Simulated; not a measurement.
Cd2P3I:
```xyz
12
Lattice="4.1586 4.6786 0.0000 -4.1586 4.6786 0.0000 -1.2491 0.0000 7.4757" Properties=species:S:1:pos:R:3 pbc="T T T"
Cd    -2.4152     6.0088     2.0860
Cd     1.1662     3.3484     5.3897
Cd     1.7907     6.0088     1.6518
Cd    -3.0398     3.3484     5.8239
P     -0.9368     1.8245     5.6068
P     -0.3123     7.5327     1.8689
P      2.5663     5.1050     4.0293
P     -3.8154     4.2523     3.4464
P     -4.4399     5.1050     7.1842
P      3.1908     4.2523     0.2915
I     -0.9368     5.8136     5.6068
I     -0.3123     3.5436     1.8689
```

Relaxed with r²SCAN.

Give charges and volumes of the independent atoms from Bader basins, with the unnamed program at the r²SCAN level (PAW).



| atom | Bader charge (e) | Bader volume (Å³) |
|---|---|---|
| Cd1 | +0.72 | 20.3 |
| P5 | -0.31 | 22.0 |
| P7 | -0.29 | 21.5 |
| I11 | -0.54 | 39.8 |

Space group C2/c. The workflow started from a Materials Project entry (that database holds measured and hypothetical structures alike); the Crystallography Open Database copy checked does not list it. COD files the formula under space group No. 9 (Cc), a subgroup of C2/c, so the two may or may not describe the same phase. Whether it is the stable phase at ambient conditions was not checked. The r²SCAN relaxation kept the symmetry of its start; whether a distortion lowers the energy is not shown. Spin–orbit coupling is left out wherever it is not named.

Potentials: the later of the program's two PAW sets.
